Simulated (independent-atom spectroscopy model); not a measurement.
Electron backscattering and penetration of HoTl₃

Material: HoTl₃, density 12.719 g/cm³ (from a cell in the Crystallography Open Database). Simulated by single-scattering Monte Carlo in a thick homogeneous target (6000 tracks per energy, so values carry statistical noise): Dirac partial-wave elastic cross sections of free atoms and continuous slowing down by the Joy-Luo formula, without straggling or secondary electrons. Tracks are followed down to 3 % of the beam energy or 100 eV, whichever is larger.

Beam tilt 70° from the normal.

```
beam (keV)  backscatter coefficient  mean exit energy / beam energy  depth holding 99 % of tracks (nm)  median deposition depth (nm)  radius holding 90 % of exits (nm)
         2                     0.65                            0.77                                 29                           5.1                                 16
         3                     0.67                            0.79                                 46                           8.8                                 26
        30                     0.71                            0.87                               1300                           350                                700
```

Run: 0.72 s of CPU time on 1 thread of Intel(R) Xeon(R) Processor @ 2.60GHz (shared host), peak memory 0.87 GiB.
